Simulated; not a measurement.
Here is the system:

Relaxed SnS (rock salt):

```yaml
crystal:
  lattice:
    - [0.00000, 5.69341, 5.69341]
    - [2.84671, 2.84671, 5.69341]
    - [2.84671, 2.84671, 0.00000]
  atoms:
    - { symbol: Sn, position: [0.00000, 0.50000, 0.50000] }
    - { symbol: Sn, position: [0.50000, 0.50000, 0.50000] }
    - { symbol: S, position: [0.00000, 0.00000, 0.00000] }
    - { symbol: S, position: [0.50000, 0.00000, 0.00000] }
```

The atoms are displaced by Q × the pattern below, of wave vector X = (0.5, 0.5, 0.0), at fixed cell (Q in Å). By its forces on this mesh it is no single normal mode but a mixture. (q is in reciprocal vectors of the primitive cell; the cell shown is doubled to hold the pattern.)

```tsv
atom	x	y	z
Sn1	0.000	0.000	0.748
Sn2	0.000	0.000	-0.748
S3	0.000	0.000	-1.000
S4	0.000	0.000	1.000
```

These are LDA (plane waves to 420 eV, PAW, scalar-relativistic) values and carry that method's errors. k mesh 10×10×10 (Γ-centred), Fermi-Dirac smearing 0.05 eV. The energy includes the smearing's −TS. SnS was relaxed with its symmetry unable to fall. This is one of several known forms of SnS; the measured ambient cells at hand have space group No. 62. ΔE is measured from the undisplaced structure.

The scan covers Q from -0.180 to 0.180 Å in 13 points.

Task: Which space group does the distorted structure have?

Result: P4/nmm (No. 129), lowered from Fm-3m.

Task: What is the energy change at Q = 0.180 Å?

Result: 97.1 meV/cell.

(For displaced atoms, the force is minus the slope of the energy, and its curvature is a force constant, which sets phonon frequencies.)
